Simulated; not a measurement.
Data sheet: Si (DFT)

Si:
```cif
data_Si8
_chemical_formula_sum 'Si8'
_space_group_name_H-M_alt 'P 1'
_space_group_IT_number 1
_cell_length_a 5.71861
_cell_length_b 5.71861
_cell_length_c 5.71861
_cell_angle_alpha 109.471
_cell_angle_beta 109.471
_cell_angle_gamma 109.471
loop_
_space_group_symop_operation_xyz
  'x, y, z'
loop_
_atom_site_label
_atom_site_type_symbol
_atom_site_fract_x
_atom_site_fract_y
_atom_site_fract_z
_atom_site_occupancy
Si1 Si 0.20430 0.20430 0.20430 1
Si2 Si 0.50000 0.00000 0.29570 1
Si3 Si 0.29570 0.50000 0.00000 1
Si4 Si 0.00000 0.29570 0.50000 1
Si5 Si 0.79570 0.79570 0.79570 1
Si6 Si 0.50000 0.00000 0.70430 1
Si7 Si 0.70430 0.50000 0.00000 1
Si8 Si 0.00000 0.70430 0.50000 1
```

Space group Ia-3 (No. 206); conventional cell a = b = c = 6.6033 Å, α = β = γ = 90.00°.

Method: DFT-PBEsol with PAW potentials. Structure relaxed to zero pressure with the same functional. Other levels are named where they apply.

**Cell and energy**

| Item | Result |
|---|---|
| Volume per atom | 18.00 Å³ |
| Density | 2.59 g/cm³ |

**Electronic structure**

| Item | Result |
|---|---|
| Electronic character | metallic (no gap) |
| Density of states at the Fermi level | 0.09 states/eV per atom (mean over ±0.08 eV) |

**Mechanics**

| Item | Value |
|---|---|
| Bulk modulus (Birch–Murnaghan fit) | 89.9 GPa |
| Pressure derivative B′ | 4.1 |
| Elastic constants (relaxed ions, GPa) | C11 = 171, C12 = 49.6, C44 = 60.6 |
| Mechanical stability | stable (all eigenvalues of C positive) |
| Hill bulk and shear moduli | 90.1 and 60.6 GPa |
| Young's modulus | 149 GPa |
| Poisson's ratio | 0.23 |
| Debye temperature from the elastic constants | 608 K |

**Phonons**

| Item | Value |
|---|---|
| Highest zone-centre frequency | 456 cm⁻¹ |
| Zone-centre stability | no imaginary mode at Γ |

The workflow started from an entry of the Crystallography Open Database (COD), which files this formula under 3 space groups. It is not the phase usual at ambient conditions (space group No. 227). Symmetry was held in the PBEsol relaxation. As this level gives no gap, shear constants depend on the k-mesh and smearing (Fermi–Dirac, 0.1 eV here). As this level gives no gap, phonon frequencies hold no LO–TO term and depend on the k-mesh and smearing (Fermi–Dirac, 0.1 eV here).

Potentials: the later of the program's two PAW sets.
